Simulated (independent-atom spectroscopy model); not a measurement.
Simulated: angle-resolved photoelectron peak ratio of a uniform film on a substrate, with effective attenuation lengths from TPP-2M inelastic mean free paths (nominal band gaps) corrected for elastic scattering by the single-scattering albedo, Dirac-Hartree-Slater cross sections, magic-angle geometry in the dipole approximation. Angles are from the surface normal. Film TaN (13.06 g/cm³) on Si (2.33 g/cm³), photon energy 1486.7 eV, peaks Ta 4d5/2 (film) and Si 2s (substrate).

Attenuation lengths: 1.44 nm for the film peak in the film, 1.51 nm for the substrate peak in the film and 2.75 nm in the substrate.

Question: The model is R = R∞·[1 − exp(−d/(L_f cos θ))]/exp(−d/(L_s cos θ)), with L_f and L_s the lengths of the film and substrate peaks in the film, and R∞ = 4.098 the ratio of the two bulk signals. How thick is the film?

```csv
emission angle (°),film/substrate ratio
0,11.5
10,11.8
20,12.9
30,15.0
40,19.2
45,22.8
50,28.3
55,37.3
```

Answer: d = 2.0 nm. At normal emission 1 − exp(−d/L_f) = 0.749 and exp(−d/L_s) = 0.267, which gives R ≈ 11.5.
